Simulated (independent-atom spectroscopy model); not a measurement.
Model calculation of the refractive index n = 1 − δ + i β from Henke atomic scattering factors, independent atoms; the tables cover 30 eV to 30 keV.

The intended calculation: Cs₂NaCaF₆, density 3.723 g/cm³, photon energy 8047.8 eV.

Problem. This was typed. What does the program do?

```yaml
formula: Cs6NaCaF2
density: 3.723   # g/cm3
photon_energy: 8047.8   # eV
```

Solution. It runs and returns δ = 9.978e-06, β = 1.354e-06. The atom counts were typed in reverse order, Cs₆NaCaF₂ for Cs₂NaCaF₆. The sound input gives δ = 1.049e-05 and β = 9.832e-07.
